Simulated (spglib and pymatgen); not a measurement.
CdIn2O4 structure problem

The cell below is in an arbitrary setting: basis, origin, orientation and order of atoms are not standard.

```
CELL_PARAMETERS angstrom
      4.61102     9.22204     4.61102
      0.00000     4.61102     4.61102
      9.22204     0.00000     0.00000
ATOMIC_POSITIONS crystal
  Cd 0.72755 0.71272 0.53226
  Cd 0.72755 0.21272 0.28226
  In 0.72755 0.46272 0.90726
  In 0.22755 0.96272 0.90726
  In 0.22755 0.46272 0.40726
  In 0.72755 0.96272 0.90726
  O  0.72755 0.43622 0.67051
  O  0.72755 0.48922 0.14401
  O  0.72755 0.98922 0.67051
  O  0.72755 0.93622 0.14401
  O  0.17455 0.04222 0.69701
  O  0.28055 0.38322 0.14401
  O  0.17455 0.54222 0.67051
  O  0.28055 0.88322 0.11751
```

Question: Determine the space group and list the independent atoms.

Answer: Cubic, point group m-3m, Pearson symbol cF56, spinel structure; the primitive cell holds 14 atoms. Sites, in one of the equivalent choices of origin:

Space group Fd-3m, origin choice 1 (No. 227); a = 9.222 Å, b = 9.222 Å, c = 9.222 Å, α = 90.00°, β = 90.00°, γ = 90.00°

```
atom  site  symmetry       x       y       z
----  ----  --------  ------  ------  ------
Cd      8a      -43m  0.0000  0.0000  0.0000
In     16d      .-3m  0.6250  0.6250  0.6250
O      32e       .3m  0.3882  0.3882  0.3882
```

Structure: Materials Project mp-19803, relaxed with DFT. By spglib and pymatgen, symprec 0.01 Å.
